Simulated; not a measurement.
# W₂N₃ and its competing phases

Level of theory: DFT PBE, scalar-relativistic, plane waves, PAW. Settings: cutoff 420 eV, Γ-centred meshes spaced at most about 0.3 Å⁻¹, and about 0.25 Å⁻¹ or finer for metals (2π included), Gaussian smearing. No spin polarisation.

The zero of energy is the elements' standard structures at the same level (N₂ as a molecule); no fitted shifts are applied.

Temperature and zero-point effects are left out. Weakly bound directions are ill-defined at this level, which has no dispersion term (R-3m), and this can change margins and order among such cells. Spin–orbit coupling, which can matter for W, is left out. A magnetic state wasn't ruled out in cells without spin, among them R-3m.

The competitors are the elements and 4 reference phases of this chemical system (from databases or known types: W2N3, W3N4, WN, WN2), relaxed at the same level; other known phases may be missing.

The candidate was reached from: Sb2Te3 type (R-3m).

```cif
data_structure
_symmetry_space_group_name_H-M 'R-3m:H'
_symmetry_Int_Tables_number 166
_cell_length_a 3.0894
_cell_length_b 3.0894
_cell_length_c 24.2601
_cell_angle_alpha 90.000
_cell_angle_beta 90.000
_cell_angle_gamma 120.000
_cell_volume 200.53
loop_
_atom_site_label
_atom_site_type_symbol
_atom_site_symmetry_multiplicity
_atom_site_Wyckoff_symbol
_atom_site_fract_x
_atom_site_fract_y
_atom_site_fract_z
_atom_site_occupancy
W1 W 6 c 0.66667 0.33333 0.72022 1
N1 N 6 c 0.00000 0.00000 0.75801 1
N2 N 3 a 0.00000 0.00000 0.00000 1
```

Question: Where does it stand against these competitors?

Answer: Not the lowest form: another structure of the same formula lies lower. Its formation energy is 0.087 eV/atom. The lowest competing phase at this composition is this:

```
phase  space group             source  share of atoms  ΔE_f (eV/atom)
 W2N3   Cm (No. 8)  Materials Project          1.0000          -0.440
```

The candidate lies 0.53 eV/atom above this phase. The candidate matches no cell in the subsets of the Crystallography Open Database and the Materials Project at hand. The margin is far too high for a likely synthesis.
